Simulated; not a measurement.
hypothetical Re₂B (space group P4/nmm)

```xyz
6
Lattice="3.4866 0.0000 0.0000 0.0000 3.4866 0.0000 0.0000 0.0000 5.9079" Properties=species:S:1:pos:R:3 pbc="T T T"
Re     0.0000     0.0000     0.0000
Re     1.7433     1.7433     0.0000
Re     1.7433     0.0000     2.0604
Re     0.0000     1.7433     3.8474
B      1.7433     0.0000     4.2033
B      0.0000     1.7433     1.7046
```

The slice is a (001) plane (indices of the conventional cell) through the point (0.500, 0.000, 0.711) (fractional), spanned by u = [100] and v = [010] in vectors of this cell: u (3.49 Å) and v (3.49 Å, at 90° to u). It covers one period; positions are fractions (u, v).

Method: LDA (plane waves to 420 eV, PAW, scalar-relativistic). k mesh 13×13×8. These are valence fields of a PAW run, semicore shells included where kept as valence: close to a nucleus they are smooth pseudo fields. Re2B is run without spin polarisation. Re2B was placed on the given prototype; in this space group it isn't among the measured cells at hand, so it is a hypothetical phase, unless it forms under other conditions. Re2B was relaxed with its symmetry unable to fall. Spin-orbit coupling is left out, though Re is heavy.

**Question.** Sketch the electrostatic potential energy of an electron, from the cell's mean on this plane as a map.

**Answer.** 
```
|xxxxxxxx*%@@@@@@@@@%*xxxxxxx|
|xxxxxxx=*%%@@@@@@@%%*=xxxxxx|
|xxxxxxx+*#%%%###%%%#*+xxxxxx|
|xxxxxxx+*#***+++***#*+xxxxxx|
|xxxxxx=+*+=--:::--=+*+=xxxxx|
|xxxxx=++=-.       .-=++=xxxx|
|xx=++++=:           :=++++=x|
|******=:    xxxxx    :=*****|
|%%%##+-   xxxxxxxxx   -+##%%|
|@@%%*=.  xxxxxxxxxxx  .=*%%@|
|@@@%*-   xxxxxxxxxxx   -*%@@|
|@@@%*-  xxxxxxxxxxxxx  -*%@@|
|@@@#+:  xxxxxxxxxxxxx  :+#@@|
|@@@#+:  xxxxxxxxxxxxx  :+#@@|
|@@@#+:  xxxxxxxxxxxxx  :+#@@|
|@@@%*-  xxxxxxxxxxxxx  -*%@@|
|@@@%*-   xxxxxxxxxxx   -*%@@|
|@@%%*=.  xxxxxxxxxxx  .=*%%@|
|%%%##+-   xxxxxxxxx   -+##%%|
|******=:    xxxxx    :=*****|
|xx=++++=:           :=++++=x|
|xxxxx=++=-.       .-=++=xxxx|
|xxxxxx=+*+=--:::--=+*+=xxxxx|
|xxxxxxx+*#***+++***#*+xxxxxx|
|xxxxxxx+*#%%%###%%%#*+xxxxxx|
|xxxxxxx=*%%@@@@@@@%%*=xxxxxx|
|xxxxxxxx*%@@@@@@@@@%*xxxxxxx|
|xxxxxxxx*%@@@@@@@@@%*xxxxxxx|
```
Scale: ten equal steps from 6.00 (start of ' ') to 14.80 (end of '@'), in the order ' .:-=+*#%@'. Values: electrostatic potential energy of an electron, from the cell's mean, in eV. The map has 28 points along u (one character each, u = 0 at the left) and 28 along v (v = 0 in the bottom row). Points within 0.9 Å of a nucleus are blanked (x), as the pseudised field means little there. Values under 6 eV are set to 6. The zero, the cell's mean, hangs on the PAW cores.
